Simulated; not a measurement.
Crystals of one structure type (zinc blende) and one family of elements, relaxed and computed with DFT-PBEsol with PAW potentials.

```tsv
crystal	K_Hill (GPa)	G_Hill (GPa)
InP	66.9	?
GaAs	69.4	43.3
BP	170	163
GaN	188	106
AlN	201	119
BN	385	388
```

Fit a straight line to ln G against ln K and predict the withheld value.

Least squares on the 5 shown rows: ln G = 1.23 × ln K + (-1.511), with a scatter of 22 %. For InP this gives 38.8. The run itself gave 32.3, within the scatter.

All cells were relaxed under the symmetry of their starts (and spin orders); stability against distortions was not tested throughout. Scalar-relativistic: spin–orbit coupling is off unless named, which matters more the heavier the elements.

Potentials: the earlier of the program's two PAW sets. The files were generated under PBE; for other functionals the program regenerates the frozen cores, and for LDA and PBEsol the local potential too.
